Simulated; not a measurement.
An unnamed-code run. Input:

Unnamed-code input:
```yaml
crystal:
  lattice:
    - [0.0, 2.0618392846, 2.0618392846]
    - [2.0618392846, 0.0, 2.0618392846]
    - [2.0618392846, 2.0618392846, 0.0]
  atoms:
    - { symbol: Au, position: [0.0, 0.0, 0.0] }
kpoints:
  mp_grid: { grid: [17, 17, 17] }
hamiltonian:
  xc: r2scan
  pseudopotentials: { kind: paw }
scf:
  occupations: { method: gaussian, width: 0.1 }
relax:
  f_tol: 0.01
  max_steps: 60
  cell: { stress_tol: 0.015 }
output: { eigenvalues: true }
```

Output (shortened):

```
Relaxation: its limit of steps is 60 (relax.max_steps)
Pseudopotentials: kind: paw
Pseudopotential: Au, paw, valence charge 19
Functional definition: r2SCAN
Crystal: 1 atoms, lattice volume = 17.531 Å³
Basis set: ecut = 500 eV, 459 PW (Γ), exchange–correlation on 96×96×96 points (64 copies of the dense FFT grid, shifted against one another)
Bands: 14, of which v1, the nominal top of the filled ones, is band 10 counted from 1 (9 counted from 0)
Symmetry: 48 space group operations
Space group: Fm-3m (ITA 225), of the structure as read, at distance tolerance 2.6e-5 Å
k-points: 165 of 4913
PAW frozen core: Au, regenerated for the run's functional
Initial wavefunctions: pseudopotential atomic-orbital guess
Eigensolver: davidson
Functional: x = r2scan, c = r2scan; τ floored in thin density (d = 2e-4 eV/Å³)
SCF iter   1: F=—  HF=-13163.514966 eV  |F-HF|=—  |Δ(HF+E_count)|=         —  Δρ=1.46e-2  dr2=3.86e-2  dr2_τ=2.97e-3  ethr=1.77e-3  ⟨swp⟩=4.8  Hψ=11896  notcnv=0
all-band conjugate gradients solve this SCF's bands
preconditioner: auto → none
SCF iter   2: F=—  HF=-13163.506692 eV  |F-HF|=—  |Δ(HF+E_count)|=   8.27e-3  Δρ=5.85e-3  dr2=5.70e-3  dr2_τ=1.04e-3  ethr=2.03e-4  ⟨swp⟩=1.2  Hψ=3655  notcnv=0  defer=11
SCF iter   3: F=—  HF=-13163.507105 eV  |F-HF|=—  |Δ(HF+E_count)|=   4.13e-4  Δρ=1.46e-3  dr2=2.73e-4  dr2_τ=1.75e-5  ethr=3.00e-5  ⟨swp⟩=2.2  Hψ=2991  notcnv=0  defer=11
SCF iter   4: F=—  HF=-13163.507242 eV  |F-HF|=—  |Δ(HF+E_count)|=   1.37e-4  Δρ=4.38e-4  dr2=3.25e-5  dr2_τ=2.04e-6  ethr=1.44e-6  ⟨swp⟩=2.0  Hψ=3829  notcnv=0  defer=11
SCF iter   5: F=—  HF=-13163.507241 eV  |F-HF|=—  |Δ(HF+E_count)|=   8.80e-7  Δρ=4.71e-5  dr2=3.39e-7  dr2_τ=1.00e-8  ethr=1.71e-7  ⟨swp⟩=2.1  Hψ=3082  notcnv=0  defer=11
SCF iter   6: F=-13163.507241 eV  HF=-13163.507241 eV  |F-HF|=5.69e-9  |Δ(HF+E_count)|=   2.56e-9  Δρ=8.32e-6  dr2=1.07e-8  dr2_τ=2.99e-10  ethr=5.26e-10  ⟨swp⟩=6.1  Hψ=9935  notcnv=0
SCF 1 converged in 6 iterations: F = -13163.507241 eV  dr2 = 1.07e-8
relax step   1: F+E_penalty+E_count = -13163.50724147 eV  Δ(F+E_penalty+E_count) = +0.000e0 eV  max|allowed force component| = 0.000e0 eV/Å  Δτ_max = 0.0000 Å  P = +0.029 GPa  Ω = 17.531 Å³  (6 SCF iters, dr2 threshold 1.00e-7 eV, accepted)
density extrapolation: transplant  |δρ|_rms = 2.760e-2 e/Å³  SAD shift = 8.487e-4 e/Å³
Crystal: 1 atoms, lattice volume = 17.540 Å³
Initial density: handed on by an earlier stage of this run
Initial wavefunctions: those handed on with the density
iter 1 solved again at ethr=3.06e-9 eV; its pass at ethr=3.10e-3 eV (dr2=5.81e-7 eV) is discarded
SCF iter   1: F=—  HF=-13163.507225 eV  |F-HF|=—  |Δ(HF+E_count)|=         —  Δρ=6.18e-5  dr2=7.49e-7  dr2_τ=8.91e-6  ethr=3.06e-9  ⟨swp⟩=2.1  Hψ=14946  notcnv=0
preconditioner: auto → none
SCF iter   2: F=—  HF=-13163.507236 eV  |F-HF|=—  |Δ(HF+E_count)|=   1.09e-5  Δρ=5.44e-5  dr2=4.80e-7  dr2_τ=8.81e-8  ethr=3.06e-9  ⟨swp⟩=2.1  Hψ=3536  notcnv=0
SCF iter   3: F=—  HF=-13163.507236 eV  |F-HF|=—  |Δ(HF+E_count)|=   1.48e-7  Δρ=1.92e-5  dr2=5.20e-8  dr2_τ=5.06e-9  ethr=2.53e-9  ⟨swp⟩=2.2  Hψ=3121  notcnv=0
SCF iter   4: F=—  HF=-13163.507236 eV  |F-HF|=—  |Δ(HF+E_count)|=   1.17e-8  Δρ=6.94e-6  dr2=9.25e-9  dr2_τ=6.33e-10  ethr=2.74e-10  ⟨swp⟩=2.3  Hψ=3889  notcnv=0
SCF iter   5: F=-13163.507236 eV  HF=-13163.507236 eV  |F-HF|=1.30e-9  |Δ(HF+E_count)|=   1.93e-9  Δρ=3.18e-6  dr2=1.94e-9  dr2_τ=6.02e-11  ethr=1.14e-11  ⟨swp⟩=4.0  Hψ=6862  notcnv=0
SCF 2 converged in 5 iterations: F = -13163.507236 eV  dr2 = 1.94e-9
relax step   2: F+E_penalty+E_count = -13163.50723595 eV  Δ(F+E_penalty+E_count) = +5.521e-6 eV  max|allowed force component| = 0.000e0 eV/Å  Δτ_max = 0.0000 Å  P = -0.054 GPa  Ω = 17.540 Å³  energy of the carried Pulay correction = -4.785e-6 eV  (5 SCF iters, dr2 threshold 2.17e-9 eV, rejected (line search))
density extrapolation: transplant  |δρ|_rms = 2.759e-2 e/Å³  SAD shift = 5.507e-4 e/Å³
Crystal: 1 atoms, lattice volume = 17.534 Å³
iter 1 solved again at ethr=1.41e-9 eV; its pass at ethr=3.10e-3 eV (dr2=2.67e-7 eV) is discarded
SCF iter   1: F=—  HF=-13163.507236 eV  |F-HF|=—  |Δ(HF+E_count)|=         —  Δρ=4.20e-5  dr2=3.40e-7  dr2_τ=3.74e-6  ethr=1.41e-9  ⟨swp⟩=2.1  Hψ=14872  notcnv=0
preconditioner: auto → none
SCF iter   2: F=—  HF=-13163.507240 eV  |F-HF|=—  |Δ(HF+E_count)|=   4.57e-6  Δρ=3.56e-5  dr2=2.04e-7  dr2_τ=3.89e-8  ethr=1.41e-9  ⟨swp⟩=2.1  Hψ=3537  notcnv=0
SCF iter   3: F=—  HF=-13163.507240 eV  |F-HF|=—  |Δ(HF+E_count)|=   6.34e-8  Δρ=1.23e-5  dr2=2.07e-8  dr2_τ=2.06e-9  ethr=1.08e-9  ⟨swp⟩=2.2  Hψ=3167  notcnv=0
SCF iter   4: F=—  HF=-13163.507240 eV  |F-HF|=—  |Δ(HF+E_count)|=   4.78e-9  Δρ=4.54e-6  dr2=3.96e-9  dr2_τ=2.60e-10  ethr=1.09e-10  ⟨swp⟩=2.1  Hψ=3888  notcnv=0
SCF iter   5: F=—  HF=-13163.507240 eV  |F-HF|=—  |Δ(HF+E_count)|=  7.95e-10  Δρ=2.20e-6  dr2=9.18e-10  dr2_τ=3.04e-11  ethr=2.08e-11  ⟨swp⟩=1.5  Hψ=2684  notcnv=0
SCF iter   6: F=—  HF=-13163.507240 eV  |F-HF|=—  |Δ(HF+E_count)|=  1.73e-10  Δρ=1.04e-6  dr2=2.02e-10  dr2_τ=8.55e-12  ethr=4.83e-12  ⟨swp⟩=1.8  Hψ=3019  notcnv=0
SCF iter   7: F=—  HF=-13163.507240 eV  |F-HF|=—  |Δ(HF+E_count)|=  5.09e-11  Δρ=4.14e-7  dr2=3.18e-11  dr2_τ=1.60e-12  ethr=1.06e-12  ⟨swp⟩=2.0  Hψ=3169  notcnv=0
SCF iter   8: F=—  HF=-13163.507240 eV  |F-HF|=—  |Δ(HF+E_count)|=  1.82e-12  Δρ=7.80e-8  dr2=1.11e-12  dr2_τ=5.98e-14  ethr=1.67e-13 (applied; sched 1.00e-12)  ⟨swp⟩=2.4  Hψ=3104  notcnv=0
SCF iter   9: F=-13163.507240 eV  HF=-13163.507240 eV  |F-HF|=5.46e-12  |Δ(HF+E_count)|=    0.00e0  Δρ=3.16e-9  dr2=1.21e-15  dr2_τ=1.35e-16  ethr=1.00e-12  ⟨swp⟩=4.0  Hψ=7080  notcnv=0
SCF 3 converged in 9 iterations: F = -13163.507240 eV  dr2 = 1.21e-15
relax step   3: F+E_penalty+E_count = -13163.50724011 eV  Δ(F+E_penalty+E_count) = +1.361e-6 eV  max|allowed force component| = 0.000e0 eV/Å  Δτ_max = 0.0000 Å  P = +0.000 GPa  Ω = 17.534 Å³  energy of the carried Pulay correction = -1.680e-6 eV  (9 SCF iters, accepted)
Crystal: 1 atoms, lattice volume = 17.534 Å³
Initial wavefunctions: pseudopotential atomic-orbital guess (no wavefunctions were taken with the density)
iter 1 solved again at ethr=4.79e-10 eV; its pass at ethr=3.10e-3 eV (dr2=9.11e-8 eV) is discarded
SCF iter   1: F=—  HF=-13163.507240 eV  |F-HF|=—  |Δ(HF+E_count)|=         —  Δρ=5.11e-8  dr2=2.60e-13  dr2_τ=1.78e-13  ethr=4.79e-10  ⟨swp⟩=4.0  Hψ=20192  notcnv=0
preconditioner: auto → none
SCF iter   2: F=-13163.507240 eV  HF=-13163.507240 eV  |F-HF|=9.09e-12  |Δ(HF+E_count)|=  4.37e-10  Δρ=4.31e-8  dr2=2.62e-13  dr2_τ=2.55e-13  ethr=1.00e-12  ⟨swp⟩=7.7  Hψ=12054  notcnv=0
SCF 4 converged in 2 iterations: F = -13163.507240 eV  dr2 = 2.62e-13
relax step   4: F+E_penalty+E_count = -13163.50724011 eV  Δ(F+E_penalty+E_count) = -7.276e-12 eV  max|allowed force component| = 0.000e0 eV/Å  Δτ_max = 0.0000 Å  P = +0.000 GPa  Ω = 17.534 Å³  stress off target by 2.38e-4 GPa  SCF on the basis re-selected at this cell (its energy is not comparable with the rows above)  (2 SCF iters)
basis re-selected at this cell: Δ(F+E_penalty+E_count) = -7.276e-12 eV, ΔP = +0.000 GPa vs the last step
SCF converged after 2 iterations
Stability not checked (too_few_readings)
Free energy (F): -13163.507240 eV
Harris-Foulkes:  -13163.507240 eV  (|F-HF|=9.09e-12)
Internal energy: -13163.505241 eV  (E = F + TS)
E sigma→0 (E₀):  -13163.506241 eV
Entropy (-TS):   -0.001999 eV (-1.999 meV/atom)
Fermi energy:    19.857987 eV
--- Per-component energies (eV) ---
  E_band       = -238.590191
  E_kinetic    = 605.244683
  E_local      = -1752.553348  (includes V_loc(G=0)·N_el)
  E_nonlocal   = 75.981133
  E_hartree    = 746.869876
  E_xc         = -217.950160
  E_vxc        = -306.530863  (∫ρ·V_xc dr)
  E_paw        = -9731.288380  (= ΣΔE_a)
  E_vpaw       = -375.389120  (= ΣTr[D̂ρ^β])
  E_aug_tail   = 0.000760  (compensation charges beyond the density's cutoff)
  E_vtau       = 20.916839  (kinetic-family band-sum trace: ∫τ·v_τ [+ j·A + Jᵃ·Aᵃ] dr)
  E_ewald      = -2889.633483
  E_core_change = -0.176324  (= ΣΔE_core)
  E_smearing   = -0.001999  (= −TS)
  E_closure    =  0.000000  (closes the sum)
  Σ components = -13163.507240   (vs F -13163.507240, Δ=0.00e0)
  [band-id]    e_kinetic+e_local+e_nonlocal+2·e_hartree+e_vxc+e_vpaw+e_augmentation_tail+e_vtau = -238.590164   (vs E_band -238.590191, Δ=2.69e-5)
--- Forces (eV/Å), atoms counted from 1 ---
  atom   1  Au     0.00000000     0.00000000     0.00000000
  max |Σ_I F_I| component: 0.0 eV/Å
--- Stress (GPa, compression-positive) ---
        0.000238       0.000000       0.000000
        0.000000       0.000238       0.000000
        0.000000       0.000000       0.000238
  P = ⅓ Tr σ = 0.0002 GPa (0.002 kbar)
  The stress holds the Pulay correction. Without it, at fixed plane waves, as pw.x and ABINIT print it: P = -0.0800 GPa
  The stress includes an estimate of the error left by incomplete SCF convergence (largest component -0.0001 GPa).
--- Band table (eV; the first three rows and the last of 165) ---
  k-point 0: bands = ["-87.8285", "-38.6005", "-38.6005", "-38.6005", "9.9367", "14.9062", "14.9062", "14.9062", "16.3635", "16.3635", "34.8915", "38.8378", "38.8378", "38.8378"]
  k-point 1: bands = ["-87.8281", "-38.6076", "-38.6015", "-38.6015", "10.0594", "14.8688", "14.9476", "14.9476", "16.3456", "16.3456", "35.0270", "38.0534", "38.9750", "38.9750"]
  k-point 2: bands = ["-87.8270", "-38.6280", "-38.6046", "-38.6046", "10.4157", "14.7776", "15.0530", "15.0530", "16.3123", "16.3123", "35.2767", "36.4739", "39.3566", "39.3566"]
  k-point 164: bands = ["-87.8137", "-38.7473", "-38.7346", "-38.6808", "13.7248", "14.3123", "14.6428", "16.2744", "17.8405", "24.1369", "26.1054", "26.6846", "29.6649", "42.5674"]
  band table: 14 of 14 bands, residual norms ≤ 1.0e-3 eV
--- Relaxed structure (3 steps of the walk, 2 accepted, 1 SCFs on fresh bases) ---
  F+E_penalty+E_count = -13163.50724011 eV   max|allowed force component| = 0.000e0 eV/Å   (the final SCF, on the basis selected at the relaxed cell)
to start a new deck from the relaxed geometry:
  cell:  # Å, volume = 17.5339 Å³
    - [0.0, 2.0619708664547853, 2.0619708664547853]
    - [2.0619708664547853, 0.0, 2.0619708664547853]
    - [2.0619708664547853, 2.0619708664547853, 0.0]
  atoms:
    - { symbol: Au, position: [0.0, 0.0, 0.0] }
```

Cost: around 22 core-seconds (rough) on shared cores.

The r²SCAN relaxation kept the symmetry of its start. Scalar-relativistic: spin–orbit coupling is off unless named, which matters more the heavier the elements.

Potentials: the later of the program's two PAW sets.

The unnamed code is a plane-wave DFT program.
